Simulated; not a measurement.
LiI (rock salt, space group No. 225) under volume change, DFT-r²SCAN with PAW potentials, scaled uniformly.

| V (Å³/atom) | E − E(relaxed) (meV/atom) | P (GPa) | gap on the k-mesh (eV) |
|---|---|---|---|
| 24.801 | 17.1 | 2.43 | 5.02 |
| 25.619 | 7.2 | 1.48 | 5.01 |
| 26.436 | 1.7 | 0.68 | 5.01 |
| 27.254 | 0.0 | 0.00 | 5.01 |
| 28.072 | (withheld) | (withheld) | (withheld) |
| 28.889 | 5.7 | -1.06 | 4.89 |
| 29.707 | (withheld) | (withheld) | (withheld) |

Q: What belongs in the gaps?

A: 
- 29.707, E − E(relaxed) (meV/atom): 12.2
- 29.707, P (GPa): -1.48
- 29.707, gap on the k-mesh (eV): 4.78
- 28.072, E − E(relaxed) (meV/atom): 1.5
- 28.072, P (GPa): -0.58
- 28.072, gap on the k-mesh (eV): 5.00

Q: What does a third-order Birch–Murnaghan fit give for V₀, B₀ and B′?

A: V₀ = 27.26 Å³/atom, B₀ = 20.8 GPa, B′ = 4.5.

Q: How does the gap respond to pressure near equilibrium?

A: Hardly at all: from 24.801 to 28.072 Å³/atom it stays between 5.02 and 5.00 eV. Only on further expansion does it fall clearly, to 4.89 eV at 28.889 and 4.78 eV at 29.707 Å³/atom, so one slope doesn't describe the whole range (for the gap sampled on this mesh).

Space group Fm-3m (rock salt). The r²SCAN relaxation kept the symmetry of its start; phonons on a q-mesh show no instability. Scalar-relativistic: spin–orbit coupling is off unless named, which matters more the heavier the elements.

Potentials: the later of the program's two PAW sets.
